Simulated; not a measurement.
zincblende-structured PaS

The computed numbers are results of PBEsol, scalar-relativistic (collinear spin) in a plane-wave PAW code at 420 eV, 10×10×10 k-mesh, Gaussian smearing of 0.05 eV; PAW files: the program's generated set soft_2.

```yaml
crystal:
  lattice:
    - [0.00000, 3.03821, 3.03821]
    - [3.03821, 0.00000, 3.03821]
    - [3.03821, 3.03821, 0.00000]
  atoms:
    - { symbol: Pa, position: [0.00000, 0.00000, 0.00000] }
    - { symbol: S, position: [0.25000, 0.25000, 0.25000] }
```

This is a trial structure: such lanthanide and actinide compounds mostly take the rock-salt structure.

Magnetic state: ferromagnetic, site spin moments Pa 0.65 μB.

Cell and atoms are those of this level's equilibrium.

Path: Γ–X–U | K–Γ–L–W–X, with Γ = (0.000, 0.000, 0.000), X = (-0.500, -0.500, 0.000), U = (-0.375, -0.375, 0.250), K = (-0.375, 0.000, 0.375), L = (0.000, 0.000, 0.500), W = (-0.500, -0.250, 0.250) in reciprocal vectors of the calculation's cell.

**Question.** Is it a metal or an insulator, and if it has a gap, where are the band edges on this path?

**Answer.** A metal: bands cross the Fermi level.

Bands as a text map, energy in eV from the Fermi level (dashes), each leg drawn with the same width, + spin up, o spin down, # both:
```
  2.86 |  o o+o   + o    o+ +o   oo++o   ooo +++++++    
  2.57 |oo+ + +oooo##oooo+    ooo +  +ooo++++        ooo
  2.29 | + o         +++# oo ++ ++   o++#oo        oo   
  2.00 |+ o+   +++++++  +  +o  +    o++++##oo    oo ++++
  1.71 | o+              o+ +o   ooo+    + #ooooo ++    
  1.43 |o#        ooooooo#ooo#ooo ++      ++++####oooo  
  1.14 |##oooooooooooo### +#######oooooooooo########oooo
  0.86 |#####++++++++############+################++++++
  0.57 | #+oooooooo###########o  ####+++++###########ooo
  0.29 |++#+#################+++++++ooooooo#############
  0.00 |--+o-++####+++++++##+------+#######++###########
 -0.29 |   #++#######+   o+ o      o ++++++#############
 -0.57 |  o+oo+++++++oooo+ +      o++     ++++++++++++++
 -0.86 | o+ ++       ++++   +o   o+                     
 -1.14 |o                    +ooo+                      
 -1.43 |++                    +++                       
 -1.71 |                                                
 -2.00 |                                                
 -2.29 |                                                
 -2.57 |                                                
 -2.86 |                                                
 -3.14 |                                                
 -3.43 |                                                
 -3.71 |      #####oo                        o##########
 -4.00 |     #     ++###o                   #+     #+   
 -4.29 |    o           +o                o#     o#     
 -4.57 |   o+            +#o          oo#########+      
 -4.86 |  o+              +##      o##+++#o             
        Γ      X      UK       Γ       L       W       X
```

Scalar-relativistic only: spin–orbit splittings of the heavy atoms' levels are missing. The run wasn't fully tested for a lower electronic state. Site moments are of spin, integrated over atomic spheres. No antiparallel order was tried.

Time and hardware: a run of the calculation behind this (2 atoms in its input, 3 SCF iterations) needed 22 s (wall time) on 4 threads of Arm Neoverse N1, with a peak memory of 0.49 GiB. The command was `dft run input.yaml --threads 4 --pin off --max-ram 4096MiB --backend cpu --events-out ev --progress --plain --runs-dir out`. The host was shared, so the time is rough. The program was a development build.
